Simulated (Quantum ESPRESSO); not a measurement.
# TeO2: field gradients at the nuclei

```
CELL_PARAMETERS angstrom
      4.74093     0.00000     0.00000
      0.00000     4.90658     0.00000
      0.00000     0.00000     7.67310
ATOMIC_POSITIONS crystal
  Te 0.72205 0.52830 0.37650
  Te 0.77795 0.47170 0.87650
  Te 0.22205 0.97170 0.62350
  Te 0.27795 0.02830 0.12350
  O  0.52624 0.12974 0.94291
  O  0.97376 0.87026 0.44291
  O  0.02624 0.37026 0.05709
  O  0.47376 0.62974 0.55709
  O  0.39892 0.24682 0.31110
  O  0.10108 0.75318 0.81110
  O  0.89892 0.25318 0.68890
  O  0.60108 0.74682 0.18890
```
The geometry is a computed Materials Project entry, not a measured one. It is TeO2 in P2₁2₁2₁; whether this form has been observed was not checked. Stability against distortions was not tested. Forces on the atoms reach 1.61 eV/Å at this level.

Convention: |Vzz| is the largest principal value, η_Q = (Vxx − Vyy)/Vzz, |C_Q| = |eQVzz/h|. Cores are frozen. Against all-electron runs on small test molecules, this scheme's |Vzz| missed by −2 to +6 % on O. Te had no test against all-electron runs. Spin–orbit coupling is left out, a limit on Te.

Quadrupole moments taken as inputs (sizes, barn, from the tables of PySCF and pymatgen): ¹⁷O 0.0256.

Q: What do the calculations give at each independent site (field gradients by the PAW reconstruction of the field gradient on a scalar-relativistic PBE ground state (a modified build of Quantum ESPRESSO, JTH datasets), 22.5 Ha, k-mesh 5×5×3 through Γ)?

A: 
| site | site symmetry | Vzz (10²¹ V/m²) | η_Q | ∣C_Q∣ (MHz) |
|---|---|---|---|---|
| Te (atoms 1, 2, 3, 4) | 1 | -47.16 | 0.36 | – |
| O1 (atoms 5, 6, 7, 8) | 1 | 13.27 | 0.43 | 8.21 (¹⁷O) |
| O2 (atoms 9, 10, 11, 12) | 1 | 13.39 | 0.47 | 8.29 (¹⁷O) |
